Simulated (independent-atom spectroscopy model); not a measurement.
**X-ray reflectivity of Be / B₄C / SiO₂**

Model calculation of the specular X-ray reflectivity by Parratt recursion with Névot-Croce roughness and Henke factors; no beam divergence or background; θ is the grazing angle of incidence, not 2θ. Photon energy 8047.8 eV; layers from the top.

```tsv
layer	density (g/cm³)	thickness (nm)	roughness of its top (nm)
Be	1.7	1.9	0.63
B₄C	2.35	5.42	0.3
SiO₂	2.2	substrate	0.47
```

(θ (°), log₁₀ R): (0.100, 0.00), (0.150, 0.00), (0.200, -0.01), (0.250, -0.97), (0.300, -1.53), (0.350, -1.94), (0.400, -2.27), (0.450, -2.56), (0.500, -2.82), (0.550, -3.05), (0.600, -3.28), (0.650, -3.49), (0.700, -3.70), (0.750, -3.90), (0.800, -4.11), (0.850, -4.34), (0.900, -4.57), (0.950, -4.83), (1.000, -5.11), (1.050, -5.42), (1.100, -5.73), (1.150, -6.01), (1.200, -6.14), (1.250, -6.13), (1.300, -6.06), (1.350, -5.99), (1.400, -5.93), (1.450, -5.89), (1.500, -5.86), (1.550, -5.84), (1.600, -5.82), (1.650, -5.82), (1.700, -5.82), (1.750, -5.83), (1.800, -5.85), (1.850, -5.89), (1.900, -5.93), (1.950, -5.98), (2.000, -6.03), (2.050, -6.09), (2.100, -6.16), (2.150, -6.22), (2.200, -6.29), (2.250, -6.36), (2.300, -6.43), (2.350, -6.50), (2.400, -6.57), (2.450, -6.64), (2.500, -6.71), (2.550, -6.79)

The reflectivity stays below one half from 0.25° on. Away from its ends the grid shows 1 minimum deeper than 0.02 in log₁₀ R, and log₁₀ R is -6.8 at 2.55°.
